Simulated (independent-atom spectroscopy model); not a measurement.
Model calculation of the angle-resolved photoelectron peak ratio of a uniform film on a substrate, with effective attenuation lengths from TPP-2M inelastic mean free paths (nominal band gaps) corrected for elastic scattering by the single-scattering albedo, Dirac-Hartree-Slater cross sections, magic-angle geometry in the dipole approximation. Angles are from the surface normal. Film Sc (2.71 g/cm³) on SrTiO₃ (5.12 g/cm³), photon energy 1486.7 eV, peaks Sc 2p3/2 (film) and O 1s (substrate).

Attenuation lengths: 2.47 nm for the film peak in the film, 2.20 nm for the substrate peak in the film and 1.58 nm in the substrate.

Q: The model is R = R∞·[1 − exp(−d/(L_f cos θ))]/exp(−d/(L_s cos θ)), with L_f and L_s the lengths of the film and substrate peaks in the film, and R∞ = 1.588 the ratio of the two bulk signals. How thick is the film?

```tsv
emission angle (°)	film/substrate ratio
0	0.317
10	0.323
20	0.340
30	0.373
40	0.429
45	0.470
50	0.526
55	0.602
```

A: d = 0.44 nm. At normal emission 1 − exp(−d/L_f) = 0.163 and exp(−d/L_s) = 0.819, which gives R ≈ 0.317.
